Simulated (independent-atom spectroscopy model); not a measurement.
Simulated ion backscattering from a thin film (Rutherford cross sections with L'Ecuyer screening, mean atomic weights, no energy loss or resonances); ideal resolution, and atoms about as light as the ion give no peak. Conditions: 0.3 MeV ¹H ions, scattering angle 120°.

**Question.** Which composition gives this spectrum?

```
energy (keV)  relative intensity
       284.9                 7.7
       292.6               100.0
       294.6                85.1
```

In this model the signal per atom, relative to the largest, is 0.180 for the peak at 284.9, 0.588 for the peak at 292.6, 1.00 for the peak at 294.6.

A. Ho₅Ni₂Sb
B. Ho₂NiSb₄
C. Ho₂Ni₃Sb₅
D. HoNiSb₂

**Answer.** B. Assignments: 284.9 Ni, 292.6 Sb, 294.6 Ho. Intensity over signal per atom gives Ni 7.7/0.180 ≈ 43, Sb 100.0/0.588 ≈ 170, Ho 85.1/1.00 ≈ 85, in the ratio 1 : 4 : 2.
